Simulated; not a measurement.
MgBr2:
```
MgBr2
1.0
    3.83557     0.00000     0.00000
   -1.91778     3.32170     0.00000
    0.00000     0.00000     6.34222
Mg Br
1 2
Cartesian
  0.00000   0.00000   0.00000
  0.00000   2.21446   1.49746
  1.91778   1.10723   4.84477
```

Relaxed with r²SCAN+D4. Special points in fractions of this cell's reciprocal vectors: Γ (0.000, 0.000, 0.000); M (0.500, 0.000, 0.000); K (0.333, 0.333, 0.000); A (0.000, 0.000, 0.500); L (0.500, 0.000, 0.500); H (0.333, 0.333, 0.500).

**Question.** List the band energies nearest the valence-band maximum at these points for the unnamed program at the r²SCAN+D4 with spin–orbit coupling level (PAW).

**Answer.** In eV from the valence-band maximum; about four levels below and three above (degenerate sets whole), none deeper than 8.9 eV; points with the same levels are listed once.

```tsv
k	below	above
Γ	-0.11 -0.11 0.00 0.00	5.09 5.09 6.56 6.56
M	-1.01 -1.01 -0.58 -0.58	6.01 6.01 7.33 7.33
K	-1.22 -1.22 -1.16 -1.16	6.48 6.48 9.37 9.37
A	-0.47 -0.47 -0.18 -0.18	6.25 6.25 6.57 6.57
L	-1.01 -1.01 -0.69 -0.69	5.91 5.91 7.05 7.05
H	-0.72 -0.72 -0.62 -0.62	7.33 7.33 8.10 8.10
```

Space group P-3m1 (CdI2 type). The first step of the workflow began from a Materials Project structure, measured or hypothetical; the Crystallography Open Database files this formula in space group No. 164, but the cells were not matched. Whether it is the stable phase at ambient conditions was not checked. Symmetry was held in the r²SCAN+D4 relaxation; its stability against distortions is not shown here.

Potentials: the later of the program's two PAW sets.
